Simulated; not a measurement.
The relaxed structure here is a generated cell of Mg: the first start was made by placing the elements on the sites of a structure type, and the end was not matched to a known phase here, so it may be hypothetical. Known forms of Mg include space group No. 194.

The end point of a relaxation of Mg. Space group P6/mmm (No. 191), AFLOW prototype A_hP1_191_a (A_f, as in Sn). Computed with PBEsol (plane waves to 420 eV, PAW, scalar-relativistic).

```cif
data_Mg
_chemical_formula_sum 'Mg1'
_space_group_name_H-M_alt 'P 1'
_space_group_IT_number 1
_cell_length_a 3.07103
_cell_length_b 3.07103
_cell_length_c 3.06056
_cell_angle_alpha 90.000
_cell_angle_beta 90.000
_cell_angle_gamma 120.000
loop_
_space_group_symop_operation_xyz
  'x, y, z'
loop_
_atom_site_label
_atom_site_type_symbol
_atom_site_fract_x
_atom_site_fract_y
_atom_site_fract_z
_atom_site_occupancy
Mg1 Mg 0.00000 0.00000 0.00000 1
```

```json
{
  "volume_per_atom": "25.00 Å³",
  "density": "1.61 g/cm³",
  "band_gap": "no gap (metallic)",
  "Density of states at the Fermi level": "about 0.49 states/eV/atom (0.05 eV Fermi–Dirac broadening, 17×17×15 k-mesh)",
  "shortest_distances": "Mg–Mg 3.06 Å",
  "k-mesh": "17×17×15"
}
```

No spin polarisation in the result.

The run could not lose the symmetry of its start, so the end can be a saddle point.

It was reached from a disturbed copy of a Pm-3m (No. 221) cell (simple cubic type), against which it lies -0.16 eV/atom.
